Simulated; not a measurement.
**CuSn: strain energy, fitted**

CuSn, P6_3/mmc, a = 4.120 Å, c = 4.975 Å. The structure is a COD entry; whether it is the stable form wasn't checked. The program: PBEsol, PAW, 420 eV, Γ-centred 12×12×10 mesh on 4 atoms, Gaussian smearing 0.10 eV; no spin polarisation. Series: strain along c alone, the other axes held, atoms fixed by symmetry; x is the strain in per cent. y is the free energy over the unstrained cell, V0 = 18.281 Å³/atom.

| x (%) | y (meV/atom) |
| --- | --- |
| -6.0 | 44.51 |
| -4.0 | ? |
| -2.0 | 5.16 |
| 0.0 | 0.00 |
| 2.0 | 2.97 |
| 4.0 | 12.63 |
| 6.0 | 27.60 |

Question: Fit y = c2 x² + c3 x³ to the other rows, turn c2 into a modulus, and predict the missing energy.

Answer: Least squares on the rows shown. y = 0.99699 x² − 0.039808 x³. In eV per unit strain² c2 is 9.970; this is C33 with relaxed ions (E = ½ C33 V0 ε²): 2 × 9.970 × 160.2 / (18.281) = 175 GPa. The unstrained cell keeps some stress along the strain, worth a slope of -0.46 meV/atom per %, which the form leaves out. With a term in x⁴ added, the coefficient of x² becomes 0.9318, 7 % less, which shows how far this figure hangs on the form. At x = -4.0 the fit asked for gives 18.50 meV/atom. The run gave 19.40 meV/atom, so the fit is 0.90 meV/atom too low, within twice the rms miss on the fitted rows (0.62 meV/atom).

Time and hardware: 7 of the runs behind this (PBEsol single point; inputs of 4 atoms) took 12 to 16 s of wall time each (median 14 s), on one thread of AMD EPYC 7R43 (Zen 3) or Intel Xeon Platinum 8488C (Sapphire Rapids). Launch command: `dft run input.yaml --threads 1 --pin off --max-ram 2560MiB --backend cpu --events-out ev --progress --plain --runs-dir out`. The hosts were shared with other jobs. The program was a development build.
